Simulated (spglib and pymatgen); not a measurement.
**NaCuO2: one structure**

Space group C2/m (No. 12); a = 6.348 Å, b = 2.736 Å, c = 6.051 Å, α = 90.00°, β = 120.45°, γ = 90.00°

```
atom  site  symmetry       x       y       z
----  ----  --------  ------  ------  ------
Na      2c       2/m  0.5000  0.5000  0.5000
Cu      2a       2/m  0.0000  0.0000  0.0000
O       4i         m  0.0690  0.5000  0.2280
```

**Question.** List the spots of the zero-order Laue zone for the beam along [1 -1 0].

**Answer.** one of each Friedel pair, out to 0.96 1/Å (kinematic intensities, thin crystal, no double diffraction; above 0.5 % of the strongest):

```csv
hkl,g (1/Å),d (Å),I (%)
001,0.192,5.217,12
002,0.383,2.608,14
110,0.409,2.447,14
111,0.489,2.045,14
1 1 -2,0.493,2.029,100
003,0.575,1.739,0.7
112,0.620,1.612,81
1 1 -3,0.625,1.599,21
004,0.767,1.304,48
113,0.777,1.287,3.0
1 1 -4,0.783,1.277,10
2 2 -1,0.796,1.256,15
220,0.817,1.224,35
2 2 -2,0.820,1.219,11
114,0.947,1.056,3.2
005,0.958,1.043,7.1
```

The structure is the DFT-relaxed one (GGA, GGA+U or r2SCAN) of Materials Project entry mp-4541. Analysis: spglib and pymatgen, 0.01 Å.
